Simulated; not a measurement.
Single point with r2SCAN, collinear spin. Cutoff 500 eV, PAW datasets, 5×5×5 Γ-centred k mesh, fermi-dirac filling (width 0.0249 eV).

Computed maps in the lattice plane spanned by b (left to right, 5.69 Å, 17 points from zero) and c (bottom to top, 5.69 Å, 17 points from zero), 60° apart, at height 0.250 along a. The fields are smooth PAW ones with compensation charges, not the true ones near nuclei.

Valence density. Digits on a logarithmic scale: 0 up to 0.03 e/Å³, each further digit a factor of 1.6, 9 from 1.3 e/Å³ up:
```
66665433346666566
67998642347998766
67999964347999975
56999985346999986
45799996435799996
43579997544579996
43346776444456776
44444444444434444
56776433344543333
57888753346765423
68989975347998643
58976897447999964
46885698646999985
45798788744799996
43578998743579996
43356887643356776
54444565544445666
```

Task: The cell is Ba2ZnOsO6. Which atoms lie within 0.2 Å of this plane, and where (fractions of b and c)?

Result: Ba at (0.25, 0.25), O at (0.76, 0.76), O at (0.76, 0.24), O at (0.24, 0.76). The whole cell:
```
Os Zn Ba O
1.0
     0.00000    4.02029    4.02029
     4.02029    0.00000    4.02029
     4.02029    4.02029    0.00000
Os Zn Ba O
1 1 2 6
Cartesian
  0.0000 0.0000 0.0000
  4.0203 4.0203 4.0203
  2.0101 2.0101 2.0101
  6.0304 6.0304 6.0304
  1.9003 4.0203 4.0203
  6.1403 4.0203 4.0203
  4.0203 1.9003 4.0203
  4.0203 6.1403 4.0203
  4.0203 4.0203 1.9003
  4.0203 4.0203 6.1403
```

Magnetic state (reached from a saved solution, and it need not be the lowest): Os1 up.

Origin: a known structure type with other elements, at an estimated volume, so it need not be a known compound.

Run time: the run behind this (10 atoms in its input) took 74 s of wall time on 2 threads (processor not recorded). The program was a development build.
